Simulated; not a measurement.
LiInPt under strain

Level of theory: DFT PBE, scalar-relativistic, plane waves, PAW. Settings: 420 eV cutoff, 12×12×14 k-mesh, Gaussian smearing of 0.10 eV, no spin polarisation.

Starting point, cell and atoms relaxed:

```
Li In Pt
1.0
     4.43947    0.00000    0.00000
    -2.21973    3.84469    0.00000
     0.00000    0.00000    2.89312
Li In Pt
1 1 1
Direct
  0.00000 0.00000 0.00000
  0.33333 0.66667 0.50000
  0.66667 0.33333 0.00000
```

Deformation: c alone is stretched, the rest of the cell is held and the atoms relax, all within the symmetry that the strain leaves. Energies are extrapolated to zero smearing.

Spin–orbit coupling is left out, which can shift energies with elements as heavy as these.

| strain (%) | ΔE (meV/atom) | a (Å) | b (Å) | c (Å) |
| --- | --- | --- | --- | --- |
| -3.0 | 12.1 | 4.439 | 4.439 | 2.806 |
| -2.0 | 5.1 | 4.439 | 4.439 | 2.835 |
| -1.0 | 1.2 | 4.439 | 4.439 | 2.864 |
| +0.0 | 0.0 | 4.439 | 4.439 | 2.893 |
| +1.0 | 1.2 | 4.439 | 4.439 | 2.922 |
| +2.0 | 4.6 | 4.439 | 4.439 | 2.951 |
| +3.0 | 9.8 | 4.439 | 4.439 | 2.980 |

Problem. What stiffness (1/V) d²E/dε² at zero strain does a cubic fit over all points give?

Solution. A cubic fit gives (1/V) d²E/dε² = 236 GPa at zero strain (the elastic constant along c at held a and b).

Run times: 7 of the runs behind this (PBE single point; inputs of 3 atoms) needed 12 to 16 s of wall time each (median 13 s), on one thread (processor not recorded). The program was a development build.
